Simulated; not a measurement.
## Property card for Ti$_{3}$AlB

Ti$_{3}$AlB:
Space group Pm-3m (No. 221); a = 4.2691 Å, b = 4.2691 Å, c = 4.2691 Å, α = 90.00°, β = 90.00°, γ = 90.00°

```tsv
atom	site	symmetry	x	y	z
Al	1a	m-3m	0.0000	0.0000	0.0000
Ti	3c	4/mm.m	0.0000	0.5000	0.5000
B	1b	m-3m	0.5000	0.5000	0.5000
```

Space group Pm-3m (No. 221), anti-perovskite; conventional cell a = 4.2691 Å, b = 4.2691 Å, c = 4.2691 Å, α = 90.00°, β = 90.00°, γ = 90.00°.

Method: plane-wave PAW PBE. Geometry: relaxed at this level of theory. Other levels are named where they apply.

### Cell and energy

| Item | Result |
|---|---|
| Volume per atom | 15.56 Å³ |
| Density | 3.87 g/cm³ |
| Formation energy from the elements (no fitted shifts) | -0.40 eV/atom |

### Electronic structure

| Property | Result |
|---|---|
| Electronic character | metallic (no gap) |
| Density of states at the Fermi level | 0.63 states/eV per atom (mean over ±0.08 eV) |

### Mechanics

| Quantity | Result |
|---|---|
| Bulk modulus (Birch–Murnaghan fit) | 129 GPa |
| Pressure derivative B′ | 4.0 |

The start of the workflow was typed in or built on a structure type; neither database checked (COD, Materials Project) lists it. Whether it is the stable phase at ambient conditions was not checked. The PBE relaxation kept the symmetry of its start; its stability against distortions is not shown here. The run is not spin-polarised. The references are the lowest solids computed at this level, not always the standard phases.

Potentials: the earlier of the program's two PAW sets.
